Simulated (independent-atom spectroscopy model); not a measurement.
Simulated ion backscattering from a thin film (Rutherford cross sections with L'Ecuyer screening, mean atomic weights, no energy loss or resonances); ideal resolution, and atoms about as light as the ion give no peak. Conditions: 3 MeV ⁷Li ions, scattering angle 170°.

Question: Which composition gives this spectrum?

```
energy (keV)  relative intensity
         463                 2.9
        1730                11.6
        2623               100.0
```

In this model the signal per atom, relative to the largest, is 0.00637 for the peak at 463, 0.0770 for the peak at 1730, 1.00 for the peak at 2623.

A. V₆PbO₁₅
B. V₃Pb₂O₉
C. VPbO₃
D. V₂Pb₃O₈

Answer: B. Assignments: 463 O, 1730 V, 2623 Pb. Intensity over signal per atom gives O 2.9/0.00637 ≈ 450, V 11.6/0.0770 ≈ 150, Pb 100.0/1.00 ≈ 100, in the ratio 9 : 3 : 2.
